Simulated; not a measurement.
Input file for the program:

Input:
```yaml
crystal:
  lattice:
    - [2.7728051982, 0.0, 0.0]
    - [0.0, 4.5299873402, 0.0]
    - [0.0, 0.0, 4.8534788873]
  atoms:
    - { symbol: Mo, position: [0.0, 0.0, 0.1565724944] }
    - { symbol: Pt, position: [0.5, 0.5, 0.3397484956] }
    - { symbol: Pt, position: [0.5, 0.0, 0.6557155421] }
    - { symbol: Pt, position: [0.0, 0.5, 0.8479634679] }
kpoints:
  mp_grid: { grid: [15, 9, 9] }
hamiltonian:
  xc: r2scan
  pseudopotentials: { kind: paw }
scf:
  occupations: { method: gaussian, width: 0.1 }
relax:
  f_tol: 0.002
  max_steps: 60
  cell: { stress_tol: 0.015 }
output: { eigenvalues: true }
```

Output (shortened):

```
Pseudopotential: Mo, paw, valence charge 14
Pseudopotential: Pt, paw, valence charge 18
Functional definition: r2SCAN
Crystal: 4 atoms, lattice volume = 60.963 Å³
Basis set: ecut = 500 eV, 1547 PW (Γ), exchange–correlation on 96×144×144 points (64 copies of the dense FFT grid, shifted against one another)
Bands: 41, of which v1, the nominal top of the filled ones, is band 34 counted from 1 (33 counted from 0)
Symmetry: 4 space group operations
Space group: Pmm2 (ITA 25), of the structure as read, at distance tolerance 3.9e-5 Å
k-points: 200 of 1215 (time reversal used)
SCF iter   1: F=—  HF=-42578.758269 eV  |F-HF|=—  |Δ(HF+E_count)|=         —  Δρ=2.99e-2  dr2=1.20e0  dr2_τ=1.25e-1  ethr=1.77e-3  ⟨swp⟩=5.8  Hψ=29441  notcnv=0
preconditioner: auto → Kerker (q_TF=auto, 2.778 Å⁻¹)
SCF iter   2: F=—  HF=-42578.682812 eV  |F-HF|=—  |Δ(HF+E_count)|=   7.55e-2  Δρ=1.18e-2  dr2=1.47e-1  dr2_τ=9.17e-2  ethr=1.76e-3  ⟨swp⟩=2.0  Hψ=10818  notcnv=0  defer=286
SCF iter   3: F=—  HF=-42578.683870 eV  |F-HF|=—  |Δ(HF+E_count)|=   1.06e-3  Δρ=4.42e-3  dr2=4.71e-3  dr2_τ=4.25e-4  ethr=2.17e-4  ⟨swp⟩=1.3  Hψ=8000  notcnv=0  defer=286
SCF iter   4: F=—  HF=-42578.687914 eV  |F-HF|=—  |Δ(HF+E_count)|=   4.04e-3  Δρ=1.22e-3  dr2=1.71e-3  dr2_τ=3.27e-4  ethr=6.93e-6  ⟨swp⟩=2.0  Hψ=11541  notcnv=0  defer=286
SCF iter   5: F=—  HF=-42578.687883 eV  |F-HF|=—  |Δ(HF+E_count)|=   3.05e-5  Δρ=3.68e-4  dr2=9.06e-5  dr2_τ=1.33e-5  ethr=2.52e-6  ⟨swp⟩=1.0  Hψ=7918  notcnv=0  defer=286
SCF iter   6: F=—  HF=-42578.687917 eV  |F-HF|=—  |Δ(HF+E_count)|=   3.40e-5  Δρ=2.05e-4  dr2=4.80e-5  dr2_τ=4.92e-6  ethr=1.33e-7  ⟨swp⟩=2.0  Hψ=11520  notcnv=0  defer=286
SCF iter   7: F=—  HF=-42578.687922 eV  |F-HF|=—  |Δ(HF+E_count)|=   4.60e-6  Δρ=7.48e-5  dr2=5.81e-6  dr2_τ=6.94e-8  ethr=7.05e-8  ⟨swp⟩=1.1  Hψ=7945  notcnv=0  defer=286
SCF iter   8: F=—  HF=-42578.687923 eV  |F-HF|=—  |Δ(HF+E_count)|=   1.60e-6  Δρ=1.56e-5  dr2=2.86e-7  dr2_τ=2.06e-8  ethr=8.55e-9  ⟨swp⟩=2.0  Hψ=11425  notcnv=0  defer=286
SCF iter   9: F=-42578.687923 eV  HF=-42578.687923 eV  |F-HF|=5.21e-8  |Δ(HF+E_count)|=   1.08e-7  Δρ=1.00e-5  dr2=8.79e-8  dr2_τ=1.73e-8  ethr=1.47e-10  ⟨swp⟩=9.0  Hψ=30090  notcnv=0
SCF 1 converged in 9 iterations: F = -42578.687923 eV  dr2 = 8.79e-8
relax step   1: F+E_penalty+E_count = -42578.68792338 eV  Δ(F+E_penalty+E_count) = +0.000e0 eV  max|allowed force component| = 4.097e-2 eV/Å  Δτ_max = 0.0000 Å  P = -0.021 GPa  Ω = 60.963 Å³  (9 SCF iters, dr2 threshold 1.00e-7 eV, accepted)
Crystal: 4 atoms, lattice volume = 60.937 Å³
iter 1 solved again at ethr=4.41e-7 eV; its pass at ethr=3.10e-3 eV (dr2=3.00e-4 eV) is discarded
SCF iter   1: F=—  HF=-42578.683674 eV  |F-HF|=—  |Δ(HF+E_count)|=         —  Δρ=7.14e-4  dr2=2.72e-4  dr2_τ=8.52e-3  ethr=4.41e-7  ⟨swp⟩=3.0  Hψ=36553  notcnv=0
preconditioner: auto → Kerker (q_TF=auto, 2.779 Å⁻¹)
SCF iter   2: F=—  HF=-42578.687985 eV  |F-HF|=—  |Δ(HF+E_count)|=   4.31e-3  Δρ=4.48e-4  dr2=7.17e-5  dr2_τ=1.74e-5  ethr=4.01e-7  ⟨swp⟩=2.0  Hψ=15074  notcnv=0
SCF iter   3: F=—  HF=-42578.687996 eV  |F-HF|=—  |Δ(HF+E_count)|=   1.16e-5  Δρ=2.66e-4  dr2=2.24e-5  dr2_τ=3.09e-6  ethr=1.05e-7  ⟨swp⟩=1.0  Hψ=8200  notcnv=0
SCF iter   4: F=—  HF=-42578.688004 eV  |F-HF|=—  |Δ(HF+E_count)|=   7.76e-6  Δρ=4.04e-5  dr2=1.10e-6  dr2_τ=5.75e-7  ethr=3.29e-8  ⟨swp⟩=2.0  Hψ=12146  notcnv=0
SCF iter   5: F=-42578.688004 eV  HF=-42578.688004 eV  |F-HF|=1.40e-7  |Δ(HF+E_count)|=   8.45e-8  Δρ=2.28e-5  dr2=2.63e-7  dr2_τ=3.67e-8  ethr=5.88e-10  ⟨swp⟩=5.0  Hψ=30830  notcnv=0
SCF 2 converged in 5 iterations: F = -42578.688004 eV  dr2 = 2.63e-7
relax step   2: F+E_penalty+E_count = -42578.68800405 eV  Δ(F+E_penalty+E_count) = -8.067e-5 eV  max|allowed force component| = 4.768e-2 eV/Å  Δτ_max = 0.0050 Å  P = +0.064 GPa  Ω = 60.937 Å³  energy of the carried Pulay correction = +1.350e-5 eV  (5 SCF …
Crystal: 4 atoms, lattice volume = 60.958 Å³
iter 1 solved again at ethr=1.15e-7 eV; its pass at ethr=3.10e-3 eV (dr2=7.81e-5 eV) is discarded
SCF iter   1: F=—  HF=-42578.687026 eV  |F-HF|=—  |Δ(HF+E_count)|=         —  Δρ=3.53e-4  dr2=7.46e-5  dr2_τ=2.58e-3  ethr=1.15e-7  ⟨swp⟩=3.0  Hψ=35421  notcnv=0
preconditioner: auto → Kerker (q_TF=auto, 2.778 Å⁻¹)
SCF iter   2: F=—  HF=-42578.688227 eV  |F-HF|=—  |Δ(HF+E_count)|=   1.20e-3  Δρ=2.37e-4  dr2=1.96e-5  dr2_τ=5.22e-6  ethr=1.10e-7  ⟨swp⟩=2.0  Hψ=15065  notcnv=0
SCF iter   3: F=—  HF=-42578.688229 eV  |F-HF|=—  |Δ(HF+E_count)|=   2.62e-6  Δρ=1.46e-4  dr2=6.95e-6  dr2_τ=8.93e-7  ethr=2.89e-8  ⟨swp⟩=1.0  Hψ=8200  notcnv=0
SCF iter   4: F=—  HF=-42578.688231 eV  |F-HF|=—  |Δ(HF+E_count)|=   1.99e-6  Δρ=3.11e-5  dr2=9.19e-7  dr2_τ=2.22e-7  ethr=1.02e-8  ⟨swp⟩=2.0  Hψ=12388  notcnv=0
SCF iter   5: F=-42578.688231 eV  HF=-42578.688231 eV  |F-HF|=8.43e-8  |Δ(HF+E_count)|=   4.04e-8  Δρ=1.29e-5  dr2=1.24e-7  dr2_τ=3.17e-8  ethr=5.88e-10  ⟨swp⟩=4.1  Hψ=26055  notcnv=0
SCF 3 converged in 5 iterations: F = -42578.688231 eV  dr2 = 1.24e-7
relax step   3: F+E_penalty+E_count = -42578.68823105 eV  Δ(F+E_penalty+E_count) = -2.270e-4 eV  max|allowed force component| = 1.496e-3 eV/Å  Δτ_max = 0.0026 Å  P = -0.020 GPa  Ω = 60.958 Å³  energy of the carried Pulay correction = +2.831e-6 eV  (5 SCF …
Crystal: 4 atoms, lattice volume = 60.951 Å³
iter 1 solved again at ethr=7.83e-10 eV; its pass at ethr=3.10e-3 eV (dr2=5.32e-7 eV) is discarded
SCF iter   1: F=—  HF=-42578.688233 eV  |F-HF|=—  |Δ(HF+E_count)|=         —  Δρ=2.32e-5  dr2=5.49e-7  dr2_τ=3.66e-6  ethr=7.83e-10  ⟨swp⟩=2.1  Hψ=32629  notcnv=0
preconditioner: auto → Kerker (q_TF=auto, 2.779 Å⁻¹)
SCF iter   2: F=—  HF=-42578.688235 eV  |F-HF|=—  |Δ(HF+E_count)|=   2.23e-6  Δρ=1.41e-5  dr2=1.43e-7  dr2_τ=5.30e-8  ethr=7.83e-10  ⟨swp⟩=2.1  Hψ=12630  notcnv=0
SCF iter   3: F=—  HF=-42578.688235 eV  |F-HF|=—  |Δ(HF+E_count)|=  7.93e-10  Δρ=7.15e-6  dr2=1.46e-8  dr2_τ=1.77e-9  ethr=2.11e-10  ⟨swp⟩=1.0  Hψ=8200  notcnv=0
SCF iter   4: F=—  HF=-42578.688235 eV  |F-HF|=—  |Δ(HF+E_count)|=   8.78e-9  Δρ=2.58e-6  dr2=5.01e-9  dr2_τ=9.03e-10  ethr=2.14e-11  ⟨swp⟩=2.0  Hψ=14132  notcnv=0
SCF iter   5: F=-42578.688235 eV  HF=-42578.688235 eV  |F-HF|=8.66e-10  |Δ(HF+E_count)|=  3.35e-10  Δρ=1.32e-6  dr2=1.39e-9  dr2_τ=8.31e-11  ethr=2.16e-12  ⟨swp⟩=3.0  Hψ=27856  notcnv=0
SCF 4 converged in 5 iterations: F = -42578.688235 eV  dr2 = 1.39e-9
relax step   4: F+E_penalty+E_count = -42578.68823474 eV  Δ(F+E_penalty+E_count) = -3.684e-6 eV  max|allowed force component| = 4.874e-4 eV/Å  Δτ_max = 0.0001 Å  P = +0.009 GPa  Ω = 60.951 Å³  energy of the carried Pulay correction = +6.021e-6 eV  (5 SCF …
Crystal: 4 atoms, lattice volume = 60.951 Å³
iter 1 solved again at ethr=8.09e-8 eV; its pass at ethr=3.10e-3 eV (dr2=5.50e-5 eV) is discarded
SCF iter   1: F=—  HF=-42578.688229 eV  |F-HF|=—  |Δ(HF+E_count)|=         —  Δρ=5.02e-6  dr2=4.13e-9  dr2_τ=1.68e-8  ethr=8.09e-8  ⟨swp⟩=3.9  Hψ=49661  notcnv=0
preconditioner: auto → Kerker (q_TF=auto, 2.779 Å⁻¹)
SCF iter   2: F=—  HF=-42578.688228 eV  |F-HF|=—  |Δ(HF+E_count)|=   9.97e-7  Δρ=2.47e-6  dr2=8.93e-10  dr2_τ=8.76e-10  ethr=6.08e-12  ⟨swp⟩=3.0  Hψ=18730  notcnv=0
SCF iter   3: F=—  HF=-42578.688228 eV  |F-HF|=—  |Δ(HF+E_count)|=  7.06e-10  Δρ=1.25e-6  dr2=3.51e-10  dr2_τ=1.97e-10  ethr=1.31e-12  ⟨swp⟩=2.4  Hψ=12029  notcnv=0
SCF iter   4: F=—  HF=-42578.688228 eV  |F-HF|=—  |Δ(HF+E_count)|=  2.47e-10  Δρ=3.07e-7  dr2=3.22e-11  dr2_τ=1.78e-11  ethr=1.00e-12  ⟨swp⟩=1.0  Hψ=8200  notcnv=0
SCF iter   5: F=—  HF=-42578.688228 eV  |F-HF|=—  |Δ(HF+E_count)|=  2.91e-11  Δρ=1.07e-7  dr2=6.97e-12  dr2_τ=4.04e-13  ethr=1.00e-12  ⟨swp⟩=1.0  Hψ=8200  notcnv=0
SCF iter   6: F=-42578.688228 eV  HF=-42578.688228 eV  |F-HF|=7.28e-12  |Δ(HF+E_count)|=  7.28e-12  Δρ=3.31e-8  dr2=7.20e-13  dr2_τ=1.85e-13  ethr=1.00e-12  ⟨swp⟩=5.0  Hψ=32484  notcnv=0
SCF 5 converged in 6 iterations: F = -42578.688228 eV  dr2 = 7.20e-13
relax step   5: F+E_penalty+E_count = -42578.68822752 eV  Δ(F+E_penalty+E_count) = +7.212e-6 eV  max|allowed force component| = 4.915e-4 eV/Å  Δτ_max = 0.0000 Å  P = +0.009 GPa  Ω = 60.951 Å³  stress off target by 1.35e-2 GPa  SCF on the basis re-selected at …
basis re-selected at this cell: Δ(F+E_penalty+E_count) = +7.212e-6 eV, ΔP = +0.000 GPa vs the last step
the relaxation is at rest under the 4 symmetry operations that the run kept from its start: a minimum is not shown …
SCF converged after 6 iterations
Stability not checked: this state was not tested for a lower state beside it, because too few of the mixer's solves of this state at the end of the SCF gave a …
Free energy (F): -42578.688228 eV
Harris-Foulkes:  -42578.688228 eV  (|F-HF|=7.28e-12)
Internal energy: -42578.669431 eV  (E = F + TS)
E sigma→0 (E₀):  -42578.678829 eV
Entropy (-TS):   -0.018796 eV (-4.699 meV/atom)
Fermi energy:    22.824566 eV
--- Per-component energies (eV) ---
  E_band       = -522.807504
  E_kinetic    = 2353.977237
  E_local      = -5306.930768  (includes V_loc(G=0)·N_el)
  E_nonlocal   = 745.629571
  E_hartree    = 1955.466459
  E_xc         = -930.353462
  E_vxc        = -1271.369734  (∫ρ·V_xc dr)
  E_paw        = -31656.133088  (= ΣΔE_a)
  E_vpaw       = -1037.040420  (= ΣTr[D̂ρ^β])
  E_aug_tail   = 0.000459  (compensation charges beyond the density's cutoff)
  E_vtau       = 81.993243  (kinetic-family band-sum trace: ∫τ·v_τ [+ j·A + Jᵃ·Aᵃ] dr)
  E_ewald      = -9739.410152
  E_core_change = -0.915687  (= ΣΔE_core)
  E_smearing   = -0.018796  (= −TS)
  E_closure    =  0.000000  (closes the sum)
  Σ components = -42578.688228   (vs F -42578.688228, Δ=0.00e0)
  [band-id]    e_kinetic+e_local+e_nonlocal+2·e_hartree+e_vxc+e_vpaw+e_augmentation_tail+e_vtau = -522.807495   (vs E_band -522.807504, Δ=9.19e-6)
--- Forces (eV/Å), atoms counted from 1 ---
  atom   1  Mo     0.00000000     0.00000000     0.00039306
  atom   2  Pt     0.00000000     0.00000000     0.00000597
  atom   3  Pt     0.00000000     0.00000000    -0.00049159
  atom   4  Pt     0.00000000     0.00000000     0.00009234
  max |Σ_I F_I| component: 2.09e-7 eV/Å
--- Stress (GPa, compression-positive) ---
        0.001899       0.000000       0.000000
        0.000000       0.013525       0.000000
        0.000000       0.000000       0.011477
  P = ⅓ Tr σ = 0.0090 GPa (0.090 kbar)
--- Band table (eV; the first three rows and the last of 200) ---
  k-point 0: bands = ["-78.1503", "-77.9452", "-77.9252", "-40.7125", "-31.8835", "-31.8696", "-31.6759", "-31.6584", "-31.5844", "-31.4673", "-31.4166", "-31.3918", "-31.3296", "-14.0916", "-14.0420", "-13.4807", "12.6154", "15.3614", "15.7667", "16.4098", …
  k-point 1: bands = ["-78.1502", "-77.9453", "-77.9252", "-40.7127", "-31.8822", "-31.8604", "-31.6779", "-31.6575", "-31.5834", "-31.4771", "-31.4172", "-31.3911", "-31.3300", "-14.0916", "-14.0443", "-13.4809", "12.7288", "15.4450", "15.7974", "16.4077", …
  k-point 2: bands = ["-78.1500", "-77.9455", "-77.9251", "-40.7130", "-31.8789", "-31.8350", "-31.6828", "-31.6549", "-31.5806", "-31.5048", "-31.4190", "-31.3895", "-31.3311", "-14.0918", "-14.0502", "-13.4813", "13.0585", "15.6206", "15.8864", "16.4130", …
  k-point 199: bands = ["-78.1366", "-77.9250", "-77.9208", "-40.6107", "-31.8854", "-31.8448", "-31.8329", "-31.7361", "-31.6034", "-31.5605", "-31.5266", "-31.5203", "-31.4216", "-14.3414", "-14.0008", "-13.9452", "15.5663", "15.6011", "15.8882", "16.0859", …
--- Relaxed structure (4 steps of the walk, 4 accepted, 1 SCFs on fresh bases) ---
  F+E_penalty+E_count = -42578.68822752 eV   max|allowed force component| = 4.915e-4 eV/Å   (the final SCF, on the basis selected at the relaxed cell)
  cell:  # Å, volume = 60.9515 Å³
    - [2.768274648848276, 0.0, 0.0]
    - [0.0, 4.532041604618634, 0.0]
    - [0.0, 0.0, 4.858264035591389]
  atoms:
    - { symbol: Mo, position: [0.0, 0.0, 0.15711825291106424] }
    - { symbol: Pt, position: [0.5, 0.5, 0.33941708984540975] }
    - { symbol: Pt, position: [0.5, 0.0, 0.6557049755826317] }
    - { symbol: Pt, position: [0.0, 0.5, 0.8477596816608944] }
```

Cost: very roughly 10 core-minutes on shared cores.

The first step of the workflow began from a Materials Project structure, measured or hypothetical; the Crystallography Open Database copy checked does not list it. With Mo and Pt taken as one species the cell has the higher symmetry P6_3/mmc, so it may be an ordered model of a mixed-site phase. Its standing as an ambient phase is unchecked. Symmetry was held in the r²SCAN relaxation; its stability against distortions is not shown here. The run is not spin-polarised. Scalar-relativistic: spin–orbit coupling is off unless named, which matters more the heavier the elements.

Potentials: the later of the program's two PAW sets.

The program is a plane-wave DFT code.
